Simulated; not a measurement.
BiPt (NiAs type)

```yaml
crystal:
  lattice:
    - [4.42671, 0.00000, 0.00000]
    - [-2.21335, 3.83364, 0.00000]
    - [0.00000, 0.00000, 5.57471]
  atoms:
    - { symbol: Bi, position: [0.33333, 0.66667, 0.25000] }
    - { symbol: Bi, position: [0.66667, 0.33333, 0.75000] }
    - { symbol: Pt, position: [0.00000, 0.00000, 0.50000] }
    - { symbol: Pt, position: [0.00000, 0.00000, 0.00000] }
```

In each cell atom 1 (Bi, nearest neighbour Pt at 2.911 Å; its periodic images, 4.4 Å or more away, move with it) moves by s·(-0.760, 0.439, -0.479) (towards the nearest neighbour), the rest being held.

Computed with PBE (plane waves to 420 eV, PAW, scalar-relativistic). k mesh 10×10×7 (Γ-centred), Fermi-Dirac smearing 0.05 eV. E stands for the smeared free energy. With partly filled bands, energies and forces of such displacements shift with the k mesh and the smearing. BiPt is run without spin polarisation. BiPt was relaxed with its symmetry unable to fall. Spin-orbit coupling is left out, though Bi and Pt are heavy. ΔE is measured from the undisplaced structure.

Successive frames, forces in eV/Å:

```
frame        ΔE (meV/cell)                F on Bi1                 F on Bi2                 F on Pt3                 F on Pt4
-----------  -------------  ----------------------  -----------------------  -----------------------  -----------------------
s = 0.000 Å              0   (0.000, 0.000, 0.000)    (0.000, 0.000, 0.000)    (0.000, 0.000, 0.000)    (0.000, 0.000, 0.000)
s = 0.116 Å             37  (0.536, -0.309, 0.264)  (-0.063, 0.037, -0.138)  (-0.197, 0.114, -0.023)  (-0.276, 0.159, -0.103)
s = 0.232 Å            163  (1.237, -0.714, 0.599)  (-0.125, 0.072, -0.290)   (-0.373, 0.215, 0.022)  (-0.739, 0.427, -0.331)
```

Q: What are the energy and the forces in the next frame, s = 0.348 Å?

A: ΔE (meV/cell) = 409.

```csv
atom,Fx,Fy,Fz
Bi1,2.224,-1.284,1.079
Bi2,-0.188,0.109,-0.459
Pt3,-0.531,0.307,0.133
Pt4,-1.504,0.869,-0.754
```

(For displaced atoms, the force is minus the slope of the energy, and its curvature is a force constant, which sets phonon frequencies.)
